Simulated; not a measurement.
PtW:
Space group P4/mmm (No. 123); a = b = 2.714 Å, c = 4.100 Å, α = β = γ = 90.00°

| atom | site | symmetry | x | y | z |
|---|---|---|---|---|---|
| Pt | 1a | 4/mmm | 0.0000 | 0.0000 | 0.0000 |
| W | 1d | 4/mmm | 0.5000 | 0.5000 | 0.5000 |

Relaxed at zero pressure with plane-wave PAW PBEsol.

### Question
The volume is lowered by 9 % and shape and atoms relax at that volume. What pressure results, and how do the axes share the change?

### Answer
38.0 GPa; a -3.1 %, b -3.1 %, c -3.0 %; the energy rises by 148 meV/atom.

### Question
Give the new structure.

### Answer

Space group P4/mmm (No. 123); a = 2.6292 Å, b = 2.6292 Å, c = 3.9750 Å, α = 90.00°, β = 90.00°, γ = 90.00°

```csv
atom,site,symmetry,x,y,z
Pt,1a,4/mmm,0.0000,0.0000,0.0000
W,1d,4/mmm,0.5000,0.5000,0.5000
```

The phase is kept; no other phase was compared at this pressure.

The start of the workflow was typed in or built on a structure type; neither database checked (COD, Materials Project) lists it. Its standing as an ambient phase is unchecked. The cell was relaxed with PBEsol under the symmetry of its start; of distortions, only those at the zone centre were tested. The run is not spin-polarised. Axis ratios of metals converge slowly with the k-mesh, so a and c are less sure than the volume. Scalar-relativistic: spin–orbit coupling is off unless named, which matters more the heavier the elements.

Potentials: the earlier of the program's two PAW sets. The files were generated under PBE; for other functionals the program regenerates the frozen cores, and for LDA and PBEsol the local potential too.
